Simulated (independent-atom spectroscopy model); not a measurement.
**CeCu₂Sn₂: electron backscattering and penetration**

Material: CeCu₂Sn₂, density 7.941 g/cm³ (from a DFT-relaxed cell). Monte Carlo simulation with 6000 electron tracks, free-atom Dirac elastic cross sections and the Joy-Luo stopping power; no straggling, secondaries or channelling.

Input settings:

```yaml
task: "sem"
elements: ["Ce", "Cu", "Sn"]
counts: [1, 2, 2]
density: 7.941   # g/cm^3
beam_energy: [10, 15, 25]   # keV
tilt: 60   # deg
```

Beam tilt 60° from the normal.

| beam (keV) | backscatter coefficient | mean exit energy / beam energy | depth holding 99 % of tracks (nm) | median deposition depth (nm) | radius holding 90 % of exits (nm) |
| --- | --- | --- | --- | --- | --- |
| 10 | 0.55 | 0.80 | 360 | 91 | 200 |
| 15 | 0.56 | 0.80 | 680 | 180 | 400 |
| 25 | 0.57 | 0.81 | 1600 | 410 | 900 |

Run: 0.89 s of CPU time on 1 thread of Intel(R) Xeon(R) Processor @ 2.60GHz (shared host), peak memory 0.87 GiB.
